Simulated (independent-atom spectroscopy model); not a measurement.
Calculated thin-foil intensities (RBEB ionisation, xraylib yields and rates) for an ideal detector. Only a fixed set of main lines is modelled (Kα, Kβ; from Sc Lℓ, Lη, Lα, Lβ1-4,6,15, Lγ1-3; from Gd Mα and Mβ, which are rough), and Siegbahn partners within 80 eV are merged at their weighted mean. Lines under 0.5 % are left out. Conditions: 120 keV beam, spectrum up to 40 keV.

**Question.** Every element of the compound shows at least one peak. Which elements are present, and in what ratio?

| energy (keV) | relative intensity |
| --- | --- |
| 1.487 | 53.5 |
| 1.554 | 0.71 |
| 1.582 | 1.4 |
| 1.649 | 0.50 |
| 1.806 | 34.1 |
| 1.872 | 14.6 |
| 1.943 | 2.0 |
| 2.121 | 100.0 |
| 2.203 | 53.6 |
| 8.494 | 3.0 |
| 9.628 | 6.1 |
| 9.713 | 53.5 |
| 10.309 | 0.56 |
| 11.160 | 0.73 |
| 11.205 | 2.7 |
| 11.443 | 20.9 |
| 11.583 | 11.1 |
| 11.610 | 3.1 |
| 13.382 | 4.1 |
| 13.709 | 0.68 |
| 13.807 | 0.84 |
| 14.142 | 17.2 |
| 15.832 | 2.7 |

In this model the signal per atom, relative to the largest, is 0.535 for the peak at 1.487, 0.682 for the peak at 1.806, 1.00 for the peak at 2.121.

**Answer.** SrAl₂Au₂. Assignments: 1.487 Al Kα1,2, 1.554 Al Kβ1,3, 1.582 Sr Lℓ, 1.649 Sr Lη, 1.806 Sr Lα1,2, 1.872 Sr Lβ1, 1.943 Sr Lβ3,4, 2.121 Au Mα1,2, 2.203 Au Mβ, 8.494 Au Lℓ, 9.628 Au Lα2, 9.713 Au Lα1, 10.309 Au Lη, 11.160 Au Lβ6, 11.205 Au Lβ4, 11.443 Au Lβ1, 11.583 Au Lβ2,15, 11.610 Au Lβ3, 13.382 Au Lγ1, 13.709 Au Lγ2, 13.807 Au Lγ3, 14.142 Sr Kα1,2, 15.832 Sr Kβ1,3. Intensity over signal per atom gives Al 53.5/0.535 ≈ 100, Sr 34.1/0.682 ≈ 50, Au 100.0/1.00 ≈ 100, in the ratio 2 : 1 : 2.
